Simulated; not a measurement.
The relaxed structure here is a generated cell of GaSb: the first start was made by placing the elements on the sites of a structure type, and the end was not matched to a known phase here, so it may be hypothetical. Known forms of GaSb include space group No. 216.

A relaxed structure of GaSb. Space group P6₂22 (No. 180). The numbers are results of r2SCAN (plane waves to 500 eV, PAW, scalar-relativistic), not measurements.

```cif
data_Ga3Sb3
_chemical_formula_sum 'Ga3 Sb3'
_space_group_name_H-M_alt 'P6222'
_space_group_IT_number 180
_space_group_name_Hall 'P 62 2 (0 0 4)'
_cell_length_a 4.36443
_cell_length_b 4.36443
_cell_length_c 9.51314
_cell_angle_alpha 90.000
_cell_angle_beta 90.000
_cell_angle_gamma 120.000
loop_
_atom_site_label
_atom_site_type_symbol
_atom_site_symmetry_multiplicity
_atom_site_Wyckoff_symbol
_atom_site_fract_x
_atom_site_fract_y
_atom_site_fract_z
_atom_site_occupancy
Ga1 Ga 3 d 0.50000 0.00000 0.50000 1
Sb1 Sb 3 c 0.50000 0.00000 0.00000 1
```

For GaSb, the volume per atom comes out as 26.16 Å³ and the band gap comes out as zero (metallic). The density of states at the Fermi level comes out as about 0.039 states/eV/atom (0.05 eV Fermi–Dirac broadening, 12×12×5 k-mesh) and the shortest distances is Ga–Sb 2.70 Å. The k-mesh is 12×12×5.

Band energies at high-symmetry points (eV from the Fermi level; labels of this space group; no spin-orbit coupling), from −5 eV up to 3.5 eV:

```json
[
 {"point": "Γ", "energies": "-2.81 -1.15 -1.15 -0.67 -0.67 -0.52 -0.48 0.26 1.47 1.47 2.64 2.64 3.13 3.13"},
 {"point": "M", "energies": "-4.86 -4.73 -2.74 -2.52 -1.88 -1.64 -1.58 0.23 0.64 1.34 1.65 2.90"},
 {"point": "K", "energies": "-3.40 -3.40 -2.20 -1.64 -1.64 -0.26 2.06 2.06"},
 {"point": "A", "energies": "-2.74 -2.74 -2.35 -2.35 -0.62 -0.60 -0.60 -0.23 1.48 1.48 1.56 1.77 3.08 3.15"},
 {"point": "L", "energies": "-3.76 -3.51 -2.49 -2.35 -1.99 -1.75 1.31 1.35 2.54 2.90 3.06 3.18 3.20"},
 {"point": "H", "energies": "-3.91 -3.91 -3.67 -3.67 -2.01 -1.37 2.20 2.20 2.32 3.17"}
]
```

No spin polarisation in the result.

The run could not lose the symmetry of its start; a randomly shaken copy of 12 atoms returns to this structure.
